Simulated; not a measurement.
Sn:
```cif
data_Sn2
_chemical_formula_sum 'Sn2'
_space_group_name_H-M_alt 'P 1'
_space_group_IT_number 1
_cell_length_a 3.28905
_cell_length_b 3.28905
_cell_length_c 5.60139
_cell_angle_alpha 90.000
_cell_angle_beta 90.000
_cell_angle_gamma 120.000
loop_
_space_group_symop_operation_xyz
  'x, y, z'
loop_
_atom_site_label
_atom_site_type_symbol
_atom_site_fract_x
_atom_site_fract_y
_atom_site_fract_z
_atom_site_occupancy
Sn1 Sn 0.33333 0.66667 0.75000 1
Sn2 Sn 0.66667 0.33333 0.25000 1
```

Relaxed with PBEsol.

### Question
Decompose the optical modes at the zone centre into irreducible representations, and say which are infrared and Raman allowed.

### Answer
Point group 6/mmm: Γ_opt = B1g + E2g. Infrared: none. Raman: E2g.

### Question
Assign frequencies (DFPT, plane-wave PAW PBEsol).

### Answer
E2g 7, B1g 92 cm⁻¹.

Subscripts of B labels follow the axes of the standard setting.

Space group P6_3/mmc (hcp (Mg type)). The start of the workflow was typed in or built on a structure type; neither database checked (COD, Materials Project) lists it. It is not the phase usual at ambient conditions (space group No. 141). Symmetry was held in the PBEsol relaxation; of distortions, only those at the zone centre were tested. As this level gives no gap, phonon frequencies hold no LO–TO term and depend on the k-mesh and smearing (Fermi–Dirac, 0.1 eV here). Scalar-relativistic: spin–orbit coupling is off unless named, which matters more the heavier the elements.

Potentials: the earlier of the program's two PAW sets. The files were generated under PBE; for other functionals the program regenerates the frozen cores, and for LDA and PBEsol the local potential too.
